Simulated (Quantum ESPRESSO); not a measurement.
```
CELL_PARAMETERS angstrom
      4.86771     0.00000     0.00000
      0.00000     4.86771     0.00000
      0.00000     0.00000     3.25880
ATOMIC_POSITIONS crystal
  Zr 0.00000 0.00000 0.00000
  Zr 0.50000 0.50000 0.50000
  O  0.69440 0.30560 0.00000
  O  0.30560 0.69440 0.00000
  O  0.19440 0.19440 0.50000
  O  0.80560 0.80560 0.50000
```
Geometry: a computed entry of the Materials Project; it was not checked against measured cells. It is ZrO2 in P4₂/mnm; whether this form has been observed was not checked. Stability against distortions was not tested. The run has no spin polarisation.

With PBE (a modified build of Quantum ESPRESSO; gradients by PAW reconstruction on its ground state; JTH PAW datasets, 22.5 Ha):

```tsv
quantity	PBE
Vzz O (a.u.)	-0.114
```

Cores are frozen. Against all-electron runs on small test molecules, this scheme's |Vzz| missed by −2 to +6 % on O. Zr had no test against all-electron runs. Static lattice: thermal averaging is not included.

What does the LDA, on its own JTH datasets and the same geometry, give?


```tsv
quantity	LDA	LDA − PBE
Vzz O (a.u.)	-0.083	+0.030
```
